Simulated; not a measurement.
CdTe (wurtzite, P6_3mc) at seven volumes, PBE in a plane-wave PAW code, shape and atoms relaxed at each. One row is withheld.

```
V (Å³/atom)  P (GPa)  gap on the k-mesh (eV)
-----------  -------  ----------------------
33.005          4.12                    0.90
34.093          2.51                    0.81
35.181          1.15                    0.71
36.269          0.00                    0.62
37.357         -0.96                    0.53
38.445         -1.77                    0.44
39.533             ?                       ?
```

Task: Fit the shown pressures and predict the withheld one.

Result: P = (3/2)B₀(x^(7/2) − x^(5/2))[1 + (3/4)(B′ − 4)(x − 1)] with x = (V₀/V)^(2/3). Least squares on the six rows gives V₀ = 36.274 Å³/atom, B₀ = 34.9 GPa, B′ = 4.70. At V = 39.533, x = 0.9443 and P = -2.45 GPa. The run itself gave -2.45 GPa.

Task: Do the same for the gap.

Result: A parabola in y = ln(V/V₀) gives E_g = 0.62 + (-3.1)y + (-1)y² eV; at y = 0.0860 that is 0.35 eV. The run gave 0.36 eV.

The workflow started from a Materials Project entry (that database holds measured and hypothetical structures alike); the Crystallography Open Database copy checked does not list it. It is not the phase usual at ambient conditions (space group No. 216). The PBE relaxation kept the symmetry of its start; its stability against distortions is not shown here. Spin–orbit coupling is left out wherever it is not named.

Potentials: the later of the program's two PAW sets.
